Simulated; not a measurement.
## From formation energies to a reaction energy: ErCl

Method: DFT PBE, scalar-relativistic, plane waves, PAW, and for the lanthanide a 4f-in-core norm-conserving potential. Settings: cutoff 770 eV, Γ-centred meshes spaced at most about 0.3 Å⁻¹, and about 0.25 Å⁻¹ or finer for metals (2π included), Gaussian smearing. No spin polarisation.

Energies over the elements count from the elements' standard structures at the same level (Cl₂ as a molecule), with no fitted energy shifts.

These are static total energies at zero pressure. No dispersion correction is applied, so the spacing and binding between layers, chains or molecules are poorly described (ErCl3 C2/m).

A trial structure of ErCl (reached from: TiO type (P-6m2); relaxed: space group P-6m2 (No. 187), a = 3.442 Å, c = 4.345 Å) has a formation energy of -1.257 eV/atom. At its composition the lowest mixture among the elements and 1 reference phase computed alike (others may be missing) consists of these:

| phase | source | ΔE_f (eV/atom) |
| --- | --- | --- |
| Er (solid) | element | 0.000 |
| ErCl3 (C2/m) | COD | -2.342 |

Problem. Write the balanced decomposition and find its energy per atom, per formula unit and per mole of formula units.

Solution. Balancing Er and Cl gives 3 ErCl → 2 Er + ErCl3. The left side holds 6 atoms, and the products take 2/6 (Er) and 4/6 (ErCl3) of them. The mixture therefore lies at 2/6 × (0.000) + 4/6 × (-2.342) = -1.561 eV/atom. The reaction energy is -1.561 − (-1.257) = -0.304 eV/atom. Times 2 atoms that is -0.608 eV per ErCl, and times 96.485 it is -59 kJ per mole of ErCl. Decomposition is downhill, so the trial structure is unstable against this mixture.

The lanthanide is trivalent by construction, without f bands, f moments or other valences. The reference runs of the other elements, and any phases without the lanthanide, used 420 eV, which shifts energies against them by under 10 meV/atom. The lanthanide's reference is the lowest of its hcp, dhcp and fcc cells.
